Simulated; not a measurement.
### Question
Each is relaxed and computed with r²SCAN (plane waves, PAW). Which is the only one with a gap?
A. HfB2, P6/mmm (Hf on 1a, B on 2d)
B. HfC, rock salt
C. HfH2, I4/mmm (Hf on 2a, H on 4d)
D. HfO2, P2_1/c (Hf on 4e, O on 4e, O on 4e)

### Answer
D, HfO2, P2_1/c (Hf on 4e, O on 4e, O on 4e). HfO2: gap 4.59 eV (indirect); HfH2: metal; HfB2: metal; HfC: metal. Standing as an ambient phase not checked: HfH2, I4/mmm (Hf on 2a, H on 4d). All cells were relaxed under the symmetry of their starts (and spin orders); stability against distortions was not tested throughout. Rows with no word on spin ran without spin polarisation. Spin–orbit coupling is left out wherever it is not named.

Potentials: the later of the program's two PAW sets.
